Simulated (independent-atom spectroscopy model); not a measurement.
## BaRh₂: calculated X-ray and electron spectroscopy data

Density 9.195 g/cm³ (from a DFT-relaxed cell); formula mass 343 g/mol; mass fractions Ba 40.0 %, Rh 60.0 %.

**X-ray fluorescence.** Calculated with the Sherman equation for a thick sample under monochromatic light: primary fluorescence only, ideal detector. Only a fixed set of main lines is modelled (Kα, Kβ; from Sc Lℓ, Lη, Lα, Lβ1-4,6,15, Lγ1-3; from Gd Mα and Mβ, which are rough), and Siegbahn partners within 80 eV are merged at their weighted mean. Lines under 1 keV or 0.3 % are left out.

Conditions: 8.048 keV photons, incidence 90°, take-off 30° from the surface.

```
energy (keV)  assignment  relative intensity  depth (μm)
       2.377       Rh Lℓ                 1.2        0.45
       2.519       Rh Lη                0.45        0.51
       2.696    Rh Lα1,2                43.0        0.59
       2.834      Rh Lβ1                19.0        0.66
       2.906    Rh Lβ3,4                 6.1        0.69
       2.923      Rh Lβ6                0.35        0.70
       3.001   Rh Lβ2,15                 3.6        0.74
       3.144      Rh Lγ1                0.87        0.44
       3.364    Rh Lγ2,3                0.63        0.41
       3.954       Ba Lℓ                 3.0        0.53
       4.331       Ba Lη                 1.4        0.65
       4.465    Ba Lα1,2               100.0        0.70
       4.827      Ba Lβ1                64.5        0.82
       4.897    Ba Lβ3,4                21.8        0.85
       4.994      Ba Lβ6                 1.1        0.88
       5.157   Ba Lβ2,15                21.4        0.94
       5.531      Ba Lγ1                10.7        0.85
       5.804    Ba Lγ2,3                 4.9        0.84
```

The depth is the 1/e sampling depth of each line in this geometry.

**X-ray optical constants.** With n = 1 − δ + iβ, δ and β are computed by summing Henke factors over the formula unit; they are rough near edges. The attenuation length counts photoabsorption alone, and no critical angle is given where β exceeds 0.3 δ.

| hν (eV) | δ | β | attenuation length (μm) | critical angle (°) |
| --- | --- | --- | --- | --- |
| 173 | 2.079e-02 | 2.781e-03 | 0.205 | 11.7 |
| 277 | 5.933e-03 | 2.007e-03 | 0.177 | – |
| 392.4 | 2.732e-03 | 3.530e-03 | 0.0712 | – |
| 676.8 | 1.941e-03 | 1.289e-03 | 0.113 | – |
| 1253.6 | 8.319e-04 | 3.438e-04 | 0.229 | – |
| 1700 | 4.856e-04 | 1.324e-04 | 0.438 | 1.79 |
| 4510.8 | 7.432e-05 | 1.305e-05 | 1.68 | 0.699 |
| 6070 | 4.193e-05 | 7.717e-06 | 2.11 | 0.525 |
| 10600 | 1.443e-05 | 1.015e-06 | 9.17 | 0.308 |

The total electron density is 2.36 per Å³.

**Electron-excited X-ray lines.** Line intensities are computed for a thin foil, without absorption or detector efficiency. Only a fixed set of main lines is modelled (Kα, Kβ; from Sc Lℓ, Lη, Lα, Lβ1-4,6,15, Lγ1-3; from Gd Mα and Mβ, which are rough), and Siegbahn partners within 80 eV are merged at their weighted mean. Lines under 0.5 % are left out.

Conditions: 200 keV beam, spectrum up to 40 keV.

Peaks as energy (keV) (assignment, relative intensity): 2.377 (Rh Lℓ, 3.7), 2.519 (Rh Lη, 1.1), 2.696 (Rh Lα1,2, 100.0), 2.834 (Rh Lβ1, 36.3), 2.906 (Rh Lβ3,4, 8.5), 2.923 (Rh Lβ6, 0.69), 3.001 (Rh Lβ2,15, 6.7), 3.144 (Rh Lγ1, 2.5), 3.364 (Rh Lγ2,3, 1.5), 3.954 (Ba Lℓ, 1.7), 4.331 (Ba Lη, 0.54), 4.465 (Ba Lα1,2, 43.4), 4.827 (Ba Lβ1, 19.4), 4.897 (Ba Lβ3,4, 7.6), 5.157 (Ba Lβ2,15, 6.9), 5.531 (Ba Lγ1, 3.1), 5.804 (Ba Lγ2,3, 1.7), 20.074 (Rh Kα2, 12.9), 20.216 (Rh Kα1, 24.4), 22.715 (Rh Kβ1,3, 6.5), 23.172 (Rh Kβ2, 1.1), 31.817 (Ba Kα2, 3.1), 32.194 (Ba Kα1, 5.8), 36.353 (Ba Kβ1,3, 1.7).
